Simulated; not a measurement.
**Question.** Each is relaxed and computed with HSE06 (plane waves, PAW). Which is the only metal?
A) AlAs, P6_222 (Al on 3d, As on 3c)
B) BAs, wurtzite
C) MgO, P-6m2 (Mg on 1a, O on 1f)
D) TaAs, P-6m2 (Ta on 1a, As on 1f)

**Answer.** D, TaAs, P-6m2 (Ta on 1a, As on 1f). TaAs: metal; BAs: gap 1.77 eV (indirect); AlAs: gap 1.29 eV (indirect); MgO: gap 4.93 eV (indirect). Constructed cells (a structure type filled with these elements, in neither database checked): TaAs, P-6m2 (Ta on 1a, As on 1f); AlAs, P6_222 (Al on 3d, As on 3c). Not the usual ambient phase: TaAs, P-6m2 (Ta on 1a, As on 1f); BAs, wurtzite; AlAs, P6_222 (Al on 3d, As on 3c); MgO, P-6m2 (Mg on 1a, O on 1f). All cells were relaxed under the symmetry of their starts (and spin orders); stability against distortions was not tested throughout. Rows with no word on spin ran without spin polarisation. Scalar-relativistic: spin–orbit coupling is off unless named, which matters more the heavier the elements.

Potentials: the later of the program's two PAW sets.
